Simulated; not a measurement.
Bi (simple cubic, Pm-3m) at seven volumes, PBEsol in a plane-wave PAW code, scaled uniformly. One row is withheld.

```json
[
 {"V (Å³/atom)": "30.360", "P (GPa)": "6.33"},
 {"V (Å³/atom)": "31.361", "P (GPa)": "3.84"},
 {"V (Å³/atom)": "32.362", "P (GPa)": "?"},
 {"V (Å³/atom)": "33.363", "P (GPa)": "0.00"},
 {"V (Å³/atom)": "34.364", "P (GPa)": "-1.47"},
 {"V (Å³/atom)": "35.365", "P (GPa)": "-2.70"},
 {"V (Å³/atom)": "36.366", "P (GPa)": "-3.75"}
]
```

Q: Fit the shown pressures and predict the withheld one.

A: P = (3/2)B₀(x^(7/2) − x^(5/2))[1 + (3/4)(B′ − 4)(x − 1)] with x = (V₀/V)^(2/3). Least squares on the six rows gives V₀ = 33.364 Å³/atom, B₀ = 53.4 GPa, B′ = 4.80. At V = 32.362, x = 1.0205 and P = 1.75 GPa. The run itself gave 1.75 GPa.

The start of the workflow was typed in or built on a structure type; neither database checked (COD, Materials Project) lists it. It is not the phase usual at ambient conditions (space group No. 166). The PBEsol relaxation kept the symmetry of its start; whether a distortion lowers the energy is not shown. Scalar-relativistic: spin–orbit coupling is off unless named, which matters more the heavier the elements.

Potentials: the earlier of the program's two PAW sets. The files were generated under PBE; for other functionals the program regenerates the frozen cores, and for LDA and PBEsol the local potential too.
